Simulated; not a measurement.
Computed properties of MoC

MoC:
```xyz
2
Lattice="2.9111 0.0000 0.0000 -1.4555 2.5211 0.0000 0.0000 0.0000 2.8182" Properties=species:S:1:pos:R:3 pbc="T T T"
Mo     0.0000     0.0000     0.0000
C      0.0000     1.6807     1.4091
```

Space group P-6m2 (No. 187); conventional cell a = 2.911 Å, b = 2.911 Å, c = 2.818 Å, α = 90.00°, β = 90.00°, γ = 120.00°.

Method: r²SCAN in a plane-wave PAW code. Geometry: relaxed at this level of theory. Other levels are named where they apply.

### Cell and energy

Volume per atom: 10.34 Å³
Density: 8.67 g/cm³
Formation energy from the elements (no fitted shifts): -0.16 eV/atom

### Electronic structure

- Electronic character: metallic (no gap)
- Density of states at the Fermi level: 0.19 states/eV per atom (mean over ±0.08 eV)
- Gap with spin–orbit coupling: none (metallic)

### Mechanics

Bulk modulus (Birch–Murnaghan fit): 360 GPa
Pressure derivative B′: 4.2
Elastic constants (relaxed ions, GPa): C11 = 645, C12 = 218, C13 = 166, C33 = 891, C44 = 264
Mechanical stability: stable (all eigenvalues of C positive)
Hill bulk and shear moduli: 362 and 253 GPa
Young's modulus: 617 GPa
Poisson's ratio: 0.22
Debye temperature from the elastic constants: 817 K

### Phonons

Highest zone-centre frequency: 602 cm^-1
Zone-centre stability: no imaginary mode at Γ

### Charges

- Bader charges = Mo +1.33, C -1.33 e

The workflow started from a Materials Project entry (that database holds measured and hypothetical structures alike); the Crystallography Open Database copy checked does not list it. Whether it is the stable phase at ambient conditions was not checked. The cell was relaxed with r²SCAN under the symmetry of its start. No spin polarisation was allowed. As this level gives no gap, shear constants depend on the k-mesh and smearing (Fermi–Dirac, 0.1 eV here). As this level gives no gap, phonon frequencies hold no LO–TO term and depend on the k-mesh and smearing (Fermi–Dirac, 0.1 eV here). The references are the lowest solids computed at this level, not always the standard phases. Scalar-relativistic: spin–orbit coupling is off unless named, which matters more the heavier the elements.

Potentials: the later of the program's two PAW sets.
